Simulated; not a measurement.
An input and the part of its output that reports the observables at the nuclei.

The cell is a diffraction structure from the COD, its atoms then relaxed with PBE in this cell.

```yaml
crystal:
  lattice:
    - [5.4705, 0.0, 0.0]
    - [-2.73525, 4.7375919714, 0.0]
    - [0.0, 0.0, 13.0895]
  atoms:
    - { symbol: In, position: [0.6666666667, 0.3333333333, 0.3999227573] }
    - { symbol: In, position: [0.3333333333, 0.6666666667, 0.8999227573] }
    - { symbol: H, position: [0.3333333333, 0.6666666667, 0.6379352356] }
    - { symbol: H, position: [0.6666666667, 0.3333333333, 0.1379352356] }
    - { symbol: H, position: [0.0, 0.0, 0.4409803979] }
    - { symbol: H, position: [0.0, 0.0, 0.9409803979] }
    - { symbol: H, position: [0.4357870686, 0.8715741372, 0.224805014] }
    - { symbol: H, position: [0.5642129314, 0.4357870686, 0.724805014] }
    - { symbol: H, position: [0.1284258628, 0.5642129314, 0.224805014] }
    - { symbol: H, position: [0.5642129314, 0.1284258628, 0.724805014] }
    - { symbol: H, position: [0.4357870686, 0.5642129314, 0.224805014] }
    - { symbol: H, position: [0.8715741372, 0.4357870686, 0.724805014] }
    - { symbol: H, position: [0.3333333333, 0.6666666667, 0.1194999824] }
    - { symbol: H, position: [0.6666666667, 0.3333333333, 0.6194999824] }
    - { symbol: P, position: [0.3333333333, 0.6666666667, 0.5304554077] }
    - { symbol: P, position: [0.6666666667, 0.3333333333, 0.0304554077] }
    - { symbol: P, position: [0.0, 0.0, 0.333509667] }
    - { symbol: P, position: [0.0, 0.0, 0.833509667] }
    - { symbol: "N", position: [0.3333333333, 0.6666666667, 0.1981507581] }
    - { symbol: "N", position: [0.6666666667, 0.3333333333, 0.6981507581] }
    - { symbol: O, position: [0.8450859976, 0.1549140024, 0.296288889] }
    - { symbol: O, position: [0.6901719952, 0.8450859976, 0.796288889] }
    - { symbol: O, position: [0.8450859976, 0.6901719952, 0.296288889] }
    - { symbol: O, position: [0.1549140024, 0.8450859976, 0.796288889] }
    - { symbol: O, position: [0.3098280048, 0.1549140024, 0.296288889] }
    - { symbol: O, position: [0.1549140024, 0.3098280048, 0.796288889] }
    - { symbol: O, position: [0.4895792045, 0.979158409, 0.5002013616] }
    - { symbol: O, position: [0.5104207955, 0.4895792045, 1.0002013616] }
    - { symbol: O, position: [0.020841591, 0.5104207955, 0.5002013616] }
    - { symbol: O, position: [0.5104207955, 0.020841591, 1.0002013616] }
    - { symbol: O, position: [0.4895792045, 0.5104207955, 0.5002013616] }
    - { symbol: O, position: [0.979158409, 0.4895792045, 1.0002013616] }
kpoints:
  mp_grid: { grid: [5, 5, 2] }
scf:
  occupations: { method: fermi_dirac, width: 0.02 }
hamiltonian:
  xc: r2scan
  pseudopotentials: { kind: paw }
output:
  forces: true
  stress: true
  populations: true
  efg:
    quadrupole_moments_barn: { In: 0.772, H: 0.00285783, "N": 0.02044, O: -0.02558 }
    contact_densities: true
```

```sh
dft run input.yaml --threads 1 --pin off --max-ram 3072MiB --backend cpu --events-out ev --progress --plain --runs-dir out
```

Of the output, the block on the nuclei alone is shown; the set-up, the SCF iterations, energies, forces and stress are cut. One atom of each set with nearly equal values is shown.

```
--- PAW observables at the nuclei: V_zz in 10²¹ V/m², potentials from the cell's mean, atoms counted from 1 ---
  atom   1  In V_zz =    -0.141587   η = 0.0000   by run symmetry: allowed   C_q = -2.6430 MHz
            electrostatic potential = -7933.307241 V   contact ρ = 1132155.943039 e/Å³
  atom   3  H  V_zz =    +1.636752   η = 0.0000   by run symmetry: allowed   C_q = +0.1131 MHz
            electrostatic potential = -39.816667 V   contact ρ = 3.114565 e/Å³
  atom   5  H  V_zz =    +1.596853   η = 0.0000   by run symmetry: allowed   C_q = +0.1103 MHz
            electrostatic potential = -39.397788 V   contact ρ = 3.056074 e/Å³
  atom   7  H  V_zz =    +2.918092   η = 0.0385   by run symmetry: allowed   C_q = +0.2016 MHz
            electrostatic potential = -36.358534 V   contact ρ = 2.927138 e/Å³
  atom  13  H  V_zz =    +3.033991   η = 0.0000   by run symmetry: allowed   C_q = +0.2097 MHz
            electrostatic potential = -36.355531 V   contact ρ = 2.920289 e/Å³
  atom  15  P  V_zz =    -1.755880   η = 0.0000   by run symmetry: allowed
            electrostatic potential = -1487.418224 V   contact ρ = 15983.690203 e/Å³
  atom  17  P  V_zz =    -2.138232   η = 0.0000   by run symmetry: allowed
            electrostatic potential = -1487.261435 V   contact ρ = 15984.468692 e/Å³
  atom  19  N  V_zz =    -0.089108   η = 0.0000   by run symmetry: allowed   C_q = -0.0440 MHz
            electrostatic potential = -508.103899 V   contact ρ = 1407.436894 e/Å³
  atom  21  O  V_zz =    +8.554220   η = 0.5338   by run symmetry: allowed   C_q = -5.2910 MHz
            electrostatic potential = -618.882368 V   contact ρ = 2151.777943 e/Å³
  atom  27  O  V_zz =   +10.417738   η = 0.2993   by run symmetry: allowed   C_q = -6.4436 MHz
            electrostatic potential = -619.248356 V   contact ρ = 2150.795167 e/Å³
```

The run took 91 s of wall time (89 s of CPU time) and 1.3 GiB at its peak, on 1 thread of Intel Xeon Platinum 8488C (Sapphire Rapids) (x86_64; 64 cores open to the job, memory cap 3.0 GiB, no GPU), a shared host with a load of 0.6 a core.

The largest force is 0.6 eV/Å, so the atoms aren't at the calculated equilibrium and relaxing them would move these values. Without spin–orbit coupling (the program notes it for In) the gradients can shift by some per cent, and by up to a factor of two, as the program warns. The lattice is static: at room temperature ammonium may turn and average the couplings of its hydrogen. The entry's hydrogen positions were far off; the other atoms hardly move on relaxation.
